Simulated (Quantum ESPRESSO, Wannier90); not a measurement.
# Zr2Si (I4/mcm): Wannier90 run

```xyz
6
Lattice="-3.3097 3.3097 2.6573 3.3097 -3.3097 2.6573 3.3097 3.3097 -2.6573" Properties=species:S:1:pos:R:3 pbc="T T T"
Zr     1.0458    -2.2639     0.0000
Zr    -1.0458     2.2639     0.0000
Zr     2.2639     1.0458     0.0000
Zr     1.0458     2.2639    -2.6573
Si     0.0000     0.0000     1.3287
Si     0.0000     0.0000    -1.3287
```

Cell from Materials Project (mp-1278), symmetrised, no further relaxation. COD (Crystallography Open Database) has an entry of this formula and space group (matched by these alone). Computed values, not measurements, from LDA: Quantum ESPRESSO (norm-conserving PseudoDojo potentials, cutoff 56 Ry, no spin polarisation, no spin-orbit coupling) on a Γ-centred 4×4×4 mesh, then Wannier90. Density: 8×8×8 mesh, cold smearing 0.01 Ry.

A tight-binding model is made by disentanglement and projection with no localisation steps (num_iter = 0), so the 44 orbitals stay atom-like: hydrogen-like Zr: s;p;d; Si: s;p, axes along x, y, z; frozen window up to 1.50 eV relative to the Fermi level. It follows pw.x to 31 meV rms for states up to 1.0 eV relative to the Fermi level. Matrix elements depend on this choice of orbitals and windows.

### Question
What are the on-site energies relative to the Fermi level, and how fast do the hoppings decay?

### Answer
| atom | orbitals | energy (eV) |
|---|---|---|
| Zr1 | s | 5.50 |
| Zr1 | pz | 10.60 |
| Zr1 | px py | 10.34 |
| Zr1 | dz2 dxz dyz | 2.78 |
| Zr1 | dx2-y2 | 2.65 |
| Zr1 | dxy | 2.85 |
| Zr2 | s | 5.50 |
| Zr2 | pz | 10.60 |
| Zr2 | px py | 10.34 |
| Zr2 | dz2 dxz dyz | 2.78 |
| Zr2 | dx2-y2 | 2.65 |
| Zr2 | dxy | 2.85 |
| Zr3 | s | 5.50 |
| Zr3 | pz | 10.59 |
| Zr3 | px py | 10.34 |
| Zr3 | dz2 dxz dyz | 2.78 |
| Zr3 | dx2-y2 | 2.65 |
| Zr3 | dxy | 2.85 |
| Zr4 | s | 5.50 |
| Zr4 | pz | 10.59 |
| Zr4 | px py | 10.34 |
| Zr4 | dz2 dxz dyz | 2.78 |
| Zr4 | dx2-y2 | 2.65 |
| Zr4 | dxy | 2.85 |
| Si5 | s | -3.57 |
| Si5 | pz | 3.26 |
| Si5 | px py | 3.64 |
| Si6 | s | -3.57 |
| Si6 | pz | 3.26 |
| Si6 | px py | 3.64 |

```tsv
distance of the centres (Å)	largest modulus (eV)
2–3	2.6
3–4	1.4
4–5	0.19
5–6	0.44
6–7	0.26
7–8	0.11
```
